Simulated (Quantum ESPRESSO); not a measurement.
Field gradients of Na₂CO₃ from PBE PAW (JTH datasets; density from pw.x of a modified build of Quantum ESPRESSO, gradients reconstructed from it by a script). The input of pw.x:

```
&CONTROL
  calculation = 'scf'
  prefix = 'x'
  pseudo_dir = './pseudo'
  outdir = './out'
  tprnfor = .true.
/
&SYSTEM
  ibrav = 0
  nat = 12
  ntyp = 3
  ecutwfc = 60
  ecutrho = 240
  occupations = 'fixed'
  nbnd = 44
/
&ELECTRONS
  conv_thr = 1e-11
/
ATOMIC_SPECIES
Na 22.990 Na.GGA_PBE-JTH.UPF
C 12.011 C.GGA_PBE-JTH.UPF
O 15.999 O.GGA_PBE-JTH.UPF
CELL_PARAMETERS angstrom
    5.210570005111     0.000000000000     0.000000000000
   -2.605285002555     4.512485992623     0.000000000000
    0.000000000000     0.000000000000     6.072660000000
ATOMIC_POSITIONS crystal
Na     0.333333000000     0.666667000000     0.250000000000
Na     0.666666333333     0.333333666667     0.750000000000
Na    -0.000000333333     0.000000333333     0.500000000000
Na    -0.000000333333     0.000000333333     0.000000000000
C      0.666666333333     0.333333666667     0.250000000000
C      0.333333000000     0.666667000000     0.750000000000
O      0.809635166667     0.619271333333     0.250000000000
O      0.190364166667     0.380729333333     0.750000000000
O      0.190364166667     0.809635833333     0.750000000000
O      0.809635166667     0.190364833333     0.250000000000
O      0.380728666667     0.190364833333     0.250000000000
O      0.619270666667     0.809635833333     0.750000000000
K_POINTS automatic
5 5 4 0 0 0
```
Geometry: a computed entry of the Materials Project; it was not checked against measured cells. It is Na2CO3 in P6₃/mmc; whether this form has been observed was not checked. Stability against distortions was not tested.

Vzz is the sum of three terms, each taken along its main axis: the smooth valence density, the ions (nucleus and frozen core) with the augmentation charges of all other spheres, and the all-electron minus smooth density in the atom's own sphere. The split hangs on the datasets.  Cores are frozen. Against all-electron runs on small test molecules, this scheme's |Vzz| missed by +9 % on C, −2 to +6 % on O. Na had no test against all-electron runs. Where η passes 0.9 the sign of Vzz means little.

```json
[
 {"site": "Na1 (atoms 1, 2)", "smooth valence density": "0.134", "ions and other spheres": "-0.115", "own sphere": "(withheld)", "Vzz (a.u.)": "(withheld)"},
 {"site": "Na2 (atoms 3, 4)", "smooth valence density": "-0.127", "ions and other spheres": "0.124", "own sphere": "(withheld)", "Vzz (a.u.)": "(withheld)"},
 {"site": "C (atoms 5, 6)", "smooth valence density": "1.296", "ions and other spheres": "-1.101", "own sphere": "(withheld)", "Vzz (a.u.)": "(withheld)"}
]
```

Problem. Fill in the missing entries.

Solution. 
- Na1 (atoms 1, 2), own sphere: 0.191
- Na1 (atoms 1, 2), Vzz (a.u.): 0.210
- Na2 (atoms 3, 4), own sphere: -0.042
- Na2 (atoms 3, 4), Vzz (a.u.): -0.045
- C (atoms 5, 6), own sphere: 0.181
- C (atoms 5, 6), Vzz (a.u.): 0.376
